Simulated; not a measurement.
### Question
Each is relaxed and computed with PBE+D3(BJ) (plane waves, PAW). Which is the only metal?
A) C12S13Zn4, Fm-3m (Pearson symbol cF232)
B) C9H8CoF6N4O2Si, P4/mmm (Pearson symbol tP31)
C) C8H4FeN6Ni, Pmmm (Pearson symbol oP20)
D) LiC8, P6/mmm (C on 6l, C on 2c, Li on 1b)

### Answer
D, LiC8, P6/mmm (C on 6l, C on 2c, Li on 1b). LiC8: metal; C12S13Zn4: gap 1.28 eV; C9H8CoF6N4O2Si: gap 1.56 eV; C8H4FeN6Ni: gap 1.04 eV (indirect). Spin orders computed, not proven ground states: C9H8CoF6N4O2Si, P4/mmm (Pearson symbol tP31) ferromagnetic, with low-spin Co (1 μB per cell); high-spin Co(II), usual with such weak ligands, would have another gap. Constructed cells (models of Li-intercalated graphite and of metal-organic frameworks, not measured structures): LiC8, P6/mmm (C on 6l, C on 2c, Li on 1b); C12S13Zn4, Fm-3m (Pearson symbol cF232); C9H8CoF6N4O2Si, P4/mmm (Pearson symbol tP31); C8H4FeN6Ni, Pmmm (Pearson symbol oP20). All cells were relaxed under the symmetry of their starts (and spin orders); stability against distortions was not tested throughout. Rows with no word on spin ran without spin polarisation, which holds the Fe in C8H4FeN6Ni low-spin. No Hubbard U is applied.

Potentials: the later of the program's two PAW sets.
